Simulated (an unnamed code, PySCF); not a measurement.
A molecule has these computed properties:

- mean static polarisability (PBE0/def2-TZVPD, PySCF; gas phase, geometry B3LYP-D3(BJ)/def2-TZVPD): 14.2 bohr³
- orbital gap (r2SCAN/def2-TZVPD, PySCF; gas phase, geometry B3LYP-D3(BJ)/def2-TZVPD): 3.03 eV
- orbital gap (PBE0/def2-TZVPD, PySCF; gas phase, geometry B3LYP-D3(BJ)/def2-TZVPD): 5.16 eV
- vertical electron affinity (to the doublet; negative means unbound) (CCSD(T)/CBS(def2-TZVPPD,def2-QZVPPD), the unnamed code; geometry B3LYP-D3(BJ)/def2-TZVP (unnamed code). Frozen core, no spin-orbit coupling): 9.23 eV
- highest occupied level (PBE0/def2-TZVPD, PySCF; gas phase, geometry B3LYP-D3(BJ)/def2-TZVPD): -17.03 eV
- highest occupied level (r2SCAN/def2-TZVPD, PySCF; gas phase, geometry B3LYP-D3(BJ)/def2-TZVPD): -15.58 eV
- mean static polarisability (r2SCAN/def2-TZVPD, PySCF; gas phase, geometry B3LYP-D3(BJ)/def2-TZVPD): 15.1 bohr³
- vertical ionisation energy (to the doublet) (CCSD(T)/CBS(def2-TZVPPD,def2-QZVPPD), the unnamed code; geometry B3LYP-D3(BJ)/def2-TZVP (unnamed code). Frozen core, no spin-orbit coupling): 20.11 eV
- highest occupied level (PBE/def2-TZVPD, PySCF; gas phase, geometry B3LYP-D3(BJ)/def2-TZVPD): -15.39 eV

**Question.** To which candidate do these values belong?
A) FZn+ (SMILES [F][Zn+])
B) Br2Zn (SMILES [Br][Zn][Br])
C) CH3Zn+ (SMILES [CH3][Zn+])
D) SZn (SMILES [S]=[Zn])

**Answer.** A, FZn+ (SMILES [F][Zn+]). The others differ: Br2Zn (SMILES [Br][Zn][Br]) has mean static polarisability 68.2 bohr³ (PBE0/def2-TZVPD, PySCF; gas phase, geometry TPSSh-D3(BJ)/def2-SVP) and highest occupied level -8.60 eV (PBE0/def2-TZVPD, PySCF; gas phase, geometry TPSSh-D3(BJ)/def2-SVP); CH3Zn+ (SMILES [CH3][Zn+]) has mean static polarisability 34.1 bohr³ (PBE0/def2-TZVPD, PySCF; gas phase, geometry r2SCAN-D4/def2-TZVP) and mean static polarisability 34.7 bohr³ (r2SCAN/def2-TZVPD, PySCF; gas phase, geometry r2SCAN-D4/def2-TZVP); SZn (SMILES [S]=[Zn]) has mean static polarisability 61.1 bohr³ (r2SCAN/def2-TZVPD, PySCF; gas phase, geometry B3LYP-D3(BJ)/def2-TZVP) and orbital gap 0.77 eV (r2SCAN/def2-TZVPD, PySCF; gas phase, geometry B3LYP-D3(BJ)/def2-TZVP).
